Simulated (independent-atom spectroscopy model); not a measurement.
**X-ray reflectivity of WSe₂ / AlAs / Ru / GaN**

Simulated: specular X-ray reflectivity by Parratt recursion with Névot-Croce roughness and Henke factors; no beam divergence or background; θ is the grazing angle of incidence, not 2θ. Photon energy 8047.8 eV; layers from the top.

| layer | density (g/cm³) | thickness (nm) | roughness of its top (nm) |
| --- | --- | --- | --- |
| WSe₂ | 9.15 | 13.7 | 0.37 |
| AlAs | 3.52 | 39.1 | 0.41 |
| Ru | 11.22 | 8.73 | 0.88 |
| GaN | 6.15 | substrate | 0.22 |

(θ (°), log₁₀ R): (0.070, -0.01), (0.090, -0.01), (0.110, -0.02), (0.130, -0.02), (0.150, -0.02), (0.170, -0.03), (0.190, -0.03), (0.210, -0.03), (0.230, -0.04), (0.250, -0.04), (0.270, -0.06), (0.290, -0.06), (0.310, -0.10), (0.330, -0.08), (0.350, -0.11), (0.370, -0.35), (0.390, -0.15), (0.410, -0.24), (0.430, -1.08), (0.450, -0.43), (0.470, -0.59), (0.490, -1.57), (0.510, -0.85), (0.530, -1.22), (0.550, -1.61), (0.570, -0.95), (0.590, -1.16), (0.610, -2.04), (0.630, -1.49), (0.650, -1.43), (0.670, -1.72), (0.690, -2.02), (0.710, -2.67), (0.730, -2.43), (0.750, -2.19), (0.770, -3.11), (0.790, -2.32), (0.810, -1.85), (0.830, -2.14), (0.850, -3.47)

The reflectivity stays below one half from 0.43° on. Away from its ends the grid shows 7 minima deeper than 0.02 in log₁₀ R, and log₁₀ R is -3.5 at 0.85°. Above the critical angle this step would barely resolve the fastest fringes.
